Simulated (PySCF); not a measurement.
A molecule or ion has these computed properties:

```
Quantity                                                                                                  Value
---------------------------------------------------------------------------------------------------  ----------
mean static polarisability (CAM-B3LYP/def2-TZVPD, PySCF; gas phase, geometry B3LYP-D3(BJ)/def2-SVP)  87.8 bohr³
mean static polarisability (PBE/def2-TZVPD, PySCF; gas phase, geometry B3LYP-D3(BJ)/def2-SVP)        91.6 bohr³
orbital gap (CAM-B3LYP/def2-TZVPD, PySCF; gas phase, geometry B3LYP-D3(BJ)/def2-SVP)                    6.90 eV
highest occupied level (CAM-B3LYP/def2-TZVPD, PySCF; gas phase, geometry B3LYP-D3(BJ)/def2-SVP)       -14.36 eV
orbital gap (PBE/def2-TZVPD, PySCF; gas phase, geometry B3LYP-D3(BJ)/def2-SVP)                          2.87 eV
highest occupied level (PBE/def2-TZVPD, PySCF; gas phase, geometry B3LYP-D3(BJ)/def2-SVP)             -12.04 eV
```

Problem. Which substance is it?
(A) H3IZr (SMILES [ZrH3][I])
(B) GeI2 (SMILES [I][Ge][I])
(C) I2Pb (SMILES [I][Pb][I])
(D) HI2Si⁺, the singlet cation (SMILES I[SiH+]I)

Solution. D, the cation HI2Si⁺ (SMILES I[SiH+]I). Its positive charge pulls the orbital levels far down; the other three are neutral. The others differ: GeI2 (SMILES [I][Ge][I]) has highest occupied level -6.33 eV (PBE/def2-TZVPD, PySCF; gas phase, geometry r2SCAN-D4/def2-SVP) and mean static polarisability 116 bohr³ (PBE/def2-TZVPD, PySCF; gas phase, geometry r2SCAN-D4/def2-SVP); I2Pb (SMILES [I][Pb][I]) has highest occupied level -8.42 eV (CAM-B3LYP/def2-TZVPD, PySCF) and mean static polarisability 127 bohr³ (CAM-B3LYP/def2-TZVPD, PySCF); H3IZr (SMILES [ZrH3][I]) has highest occupied level -7.18 eV (PBE/def2-TZVPD, PySCF; gas phase, geometry B3LYP-D3(BJ)/def2-TZVP) and orbital gap 3.56 eV (PBE/def2-TZVPD, PySCF; gas phase, geometry B3LYP-D3(BJ)/def2-TZVP).
